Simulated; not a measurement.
SnAu5:
```yaml
crystal:
  lattice:
    - [2.52400, 1.45723, 4.73332]
    - [-2.52400, 1.45723, 4.73332]
    - [0.00000, -2.91447, 4.73332]
  atoms:
    - { symbol: Sn, position: [0.00000, 0.00000, 0.00000] }
    - { symbol: Au, position: [0.67052, 0.67052, 0.67052] }
    - { symbol: Au, position: [0.32948, 0.32948, 0.32948] }
    - { symbol: Au, position: [0.50000, 0.17298, 0.82702] }
    - { symbol: Au, position: [0.82702, 0.50000, 0.17298] }
    - { symbol: Au, position: [0.17298, 0.82702, 0.50000] }
```

Relaxed with LDA. Special points in fractions of this cell's reciprocal vectors: Γ (0.000, 0.000, 0.000); T (0.500, 0.500, 0.500); H2 (0.770, 0.230, 0.500); H0 (0.500, -0.230, 0.230); L (0.500, 0.000, 0.000); S0 (0.365, -0.365, 0.000); S2 (0.635, 0.000, 0.365); F (0.500, 0.000, 0.500).

### Question
List the band energies nearest the Fermi level at these points for plane-wave PAW LDA.

### Answer
In eV from the Fermi level; about four levels below and three above (degenerate sets whole), none deeper than 8.9 eV; points with the same levels are listed once.

| k | below | above |
|---|---|---|
| Γ | -2.63 -2.63 -2.33 -0.70 | 1.26 1.26 1.75 |
| T | -2.88 -2.88 -2.75 -0.86 | 0.92 0.92 1.40 |
| H2 | -2.58 -2.50 -2.42 -2.35 | 0.59 0.98 2.86 |
| L | -2.18 -1.85 -0.84 -0.66 | 0.61 1.40 2.74 |
| S0 | -2.68 -2.62 -1.59 -1.13 | 2.13 3.01 3.35 |
| F | -1.68 -1.46 -1.21 -0.21 | 4.15 4.63 5.17 |

Space group R32. The first step of the workflow began from a Materials Project structure, measured or hypothetical; the Crystallography Open Database files this formula in space group No. 155, but the cells were not matched. Whether it is the stable phase at ambient conditions was not checked. The cell was relaxed with LDA under the symmetry of its start; whether a distortion lowers the energy is not shown. Spin–orbit coupling is left out wherever it is not named.

Potentials: the later of the program's two PAW sets.
